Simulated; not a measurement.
The computed numbers are results of PBE with spin–orbit coupling (two-component spinors) in a plane-wave PAW code at 600 eV, Γ-centred 6×6×6 mesh, 0.05 eV Gaussian smearing; PAW files: the program's generated set soft_2.

The calculation on XS, where X is one element, gave:

- Space group: Pm-3m (No. 221)
- Conventional cell: a = 3.943 Å, b = 3.943 Å, c = 3.943 Å, α = 90.00°, β = 90.00°, γ = 90.00°
- Volume: 30.65 Å³/atom
- Band gap: 1.80 eV
- Smallest direct gap: 1.80 eV
- Magnetic state: non-magnetic
- Site spin moments: none
- Bulk modulus (Birch–Murnaghan): 42 GPa
- Pressure derivative B0′: 4.4

Sites: X on 1a, S on 1b.

**Question.** Which element is X?
A. Th
B. Fr
C. Ra
D. Ac

**Answer.** C. X is Ra, so the compound is RaS.

This is a trial structure: the heavier alkaline earths' oxides and chalcogenides take the rock-salt structure.

Semilocal functionals underestimate band gaps, commonly by a third or more.

Time and hardware: 6 of the runs behind this (inputs of 2 atoms) took 8.6 to 31 s of wall time each (median 9.4 s), on 4 threads (processor not recorded). The program was a development build.
